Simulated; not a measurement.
Tl$_{3}$CrF$_{6}$:
```cif
data_CrF6Tl3
_chemical_formula_sum 'Cr1 Tl3 F6'
_space_group_name_H-M_alt 'P 1'
_space_group_IT_number 1
_cell_length_a 6.33172
_cell_length_b 6.33172
_cell_length_c 6.33172
_cell_angle_alpha 60.000
_cell_angle_beta 60.000
_cell_angle_gamma 60.000
loop_
_space_group_symop_operation_xyz
  'x, y, z'
loop_
_atom_site_label
_atom_site_type_symbol
_atom_site_fract_x
_atom_site_fract_y
_atom_site_fract_z
_atom_site_occupancy
Cr1 Cr 0.00000 0.00000 0.00000 1
Tl1 Tl 0.25000 0.25000 0.25000 1
Tl2 Tl 0.75000 0.75000 0.75000 1
Tl3 Tl 0.50000 0.50000 0.50000 1
F1 F 0.78741 0.21259 0.21259 1
F2 F 0.21259 0.78741 0.78741 1
F3 F 0.21259 0.78741 0.21259 1
F4 F 0.78741 0.21259 0.78741 1
F5 F 0.21259 0.21259 0.78741 1
F6 F 0.78741 0.78741 0.21259 1
```
The run started spin-polarised and ended ferromagnetic.

Relaxed with r²SCAN+D4. Independent-particle spectrum: no excitons, no local fields, no scissors shift; 0.1 eV broadening; ε₁ of the summed bands alone.

Problem. Tabulate the dielectric function from r²SCAN+D4 in a plane-wave PAW code.

Solution. 

```csv
E (eV),ε₁ xx,ε₂ xx
0.0,3.49,0.00
0.3,3.50,0.00
0.6,3.51,0.00
0.9,3.54,0.00
1.2,3.58,0.00
1.5,3.63,0.00
1.8,3.71,0.00
2.1,3.80,0.00
2.4,3.92,0.00
2.7,4.10,0.01
3.0,4.31,0.06
3.3,4.63,0.16
3.6,4.98,0.18
3.9,6.08,0.25
4.2,6.66,3.78
4.5,4.29,3.06
4.8,2.81,3.88
5.1,2.82,1.67
5.4,4.12,2.09
5.7,3.49,2.40
6.0,4.19,2.13
6.3,4.86,3.56
6.6,3.11,4.34
6.9,2.71,3.69
7.2,2.52,4.02
7.5,2.03,3.98
7.8,2.58,3.25
8.1,2.06,5.74
8.4,-0.19,5.44
8.7,-0.95,3.71
9.0,-0.82,3.41
9.3,-1.44,2.29
9.6,-0.73,1.21
9.9,0.02,1.54
10.2,0.00,1.64
10.5,-0.25,1.22
10.8,-0.29,1.20
11.1,-0.13,0.94
11.4,0.00,0.48
11.7,0.25,0.37
12.0,0.71,0.25
```

Problem. From ε at 4.6 eV (xx: 4.62 + 3.34i), find n, k, the normal reflectivity and the absorption coefficient.

Solution. n = 2.27, k = 0.735, R = 19 %, α = 2kE/ħc = 340000 cm⁻¹.

With all bands, ε∞ without local fields is 3.72.

Space group Fm-3m. The workflow started from a Materials Project entry (that database holds measured and hypothetical structures alike); the Crystallography Open Database copy checked does not list it. Whether it is the stable phase at ambient conditions was not checked. The cell was relaxed with r²SCAN+D4 under the symmetry of its start; its stability against distortions is not shown here. The final state is ferromagnetic, chosen from 3 collinear starts compared on coarse meshes (ties went to the first, and starts can fall back to one state), not a proven ground state. Other orbital occupations within this spin state were not tried. No Hubbard U is applied. Spin–orbit coupling is left out wherever it is not named.

Potentials: the later of the program's two PAW sets.
